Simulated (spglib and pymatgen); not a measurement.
This cell was written in a non-standard basis with a shifted origin.

```
CELL_PARAMETERS angstrom
     -0.68668     1.42187    -4.89252
      2.90535    -2.93358    -3.96140
      0.83023    -7.31140    -2.24138
ATOMIC_POSITIONS crystal
  Ca 0.09907 0.49847 0.51417
  F  0.65077 0.11300 0.62968
  F  0.25352 0.79232 0.95037
  F  0.94461 0.20463 0.07798
  F  0.26530 0.48669 0.79591
  F  0.54736 0.88394 0.39866
  F  0.93284 0.51025 0.23243
  Pd 0.09907 0.49847 0.01417
```

Problem. Find the space group, the conventional cell and the occupied Wyckoff positions.

Solution. Trigonal, point group -3, Pearson symbol hR8; the primitive cell holds 8 atoms. Sites, in one of the equivalent choices of origin:

Space group R-3, hexagonal axes (No. 148); a = 5.1410 Å, b = 5.1410 Å, c = 14.6754 Å, α = 90.00°, β = 90.00°, γ = 120.00°

```json
[
 {"atom": "Ca", "site": "3b", "symmetry": "-3.", "x": "0.0000", "y": "0.0000", "z": "0.5000"},
 {"atom": "Pd", "site": "3a", "symmetry": "-3.", "x": "0.0000", "y": "0.0000", "z": "0.0000"},
 {"atom": "F", "site": "18f", "symmetry": "1", "x": "0.3589", "y": "0.0384", "z": "0.2567"}
]
```

Structure: Materials Project mp-7922, relaxed with DFT. (spglib and pymatgen; tolerance 0.01 Å.)
